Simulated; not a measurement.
Te (P3_221), relaxed and computed with several functionals (plane waves, PAW).

```json
[
 {"functional": "PBE", "a (Å)": "4.524", "c (Å)": "5.951", "V (Å³/atom)": "35.17", "gap (eV)": "0.21"},
 {"functional": "r²SCAN+D4", "a (Å)": "…", "c (Å)": "…", "V (Å³/atom)": "…", "gap (eV)": "…"},
 {"functional": "r²SCAN", "a (Å)": "4.626", "c (Å)": "5.903", "V (Å³/atom)": "36.47", "gap (eV)": "0.55"}
]
```

Question: Complete the blanks.

Answer: 
- r²SCAN+D4, a (Å): 4.517
- r²SCAN+D4, c (Å): 5.924
- r²SCAN+D4, V (Å³/atom): 34.89
- r²SCAN+D4, gap (eV): 0.41

Not the usual ambient phase: Te, P3_221 (Te on 3a). Weakly bound layers, chains or molecules computed without a dispersion correction, so cells and soft constants are ill determined: Te, P3_221 (Te on 3a) with PBE; Te, P3_221 (Te on 3a) with r²SCAN. All cells were relaxed under the symmetry of their starts (and spin orders); stability against distortions was not tested throughout. Spin–orbit coupling is left out wherever it is not named.

Potentials: the later of the program's two PAW sets.

The program is a plane-wave DFT code.
